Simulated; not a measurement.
CaF2 (fluorite, Fm-3m) at seven volumes, the unnamed program at the r²SCAN level (PAW), scaled uniformly. One row is withheld.

```
V (Å³/atom)  P (GPa)  gap on the k-mesh (eV)
-----------  -------  ----------------------
12.212         10.45                    8.63
12.614          6.37                    8.43
13.017             ?                       ?
13.420          0.00                    8.05
13.822         -2.48                    7.87
14.225         -4.58                    7.70
14.627         -6.36                    7.54
```

Fit the shown pressures and predict the withheld one.

P = (3/2)B₀(x^(7/2) − x^(5/2))[1 + (3/4)(B′ − 4)(x − 1)] with x = (V₀/V)^(2/3). Least squares on the six rows gives V₀ = 13.419 Å³/atom, B₀ = 89.6 GPa, B′ = 4.50. At V = 13.017, x = 1.0205 and P = 2.92 GPa. The run itself gave 2.92 GPa.

Do the same for the gap.

A parabola in y = ln(V/V₀) gives E_g = 8.05 + (-6.0)y + (1)y² eV; at y = -0.0304 that is 8.23 eV. The run gave 8.23 eV.

The r²SCAN relaxation kept the symmetry of its start.

Potentials: the earlier of the program's two PAW sets. The files were generated under PBE; for other functionals the program regenerates the frozen cores, and for LDA and PBEsol the local potential too.
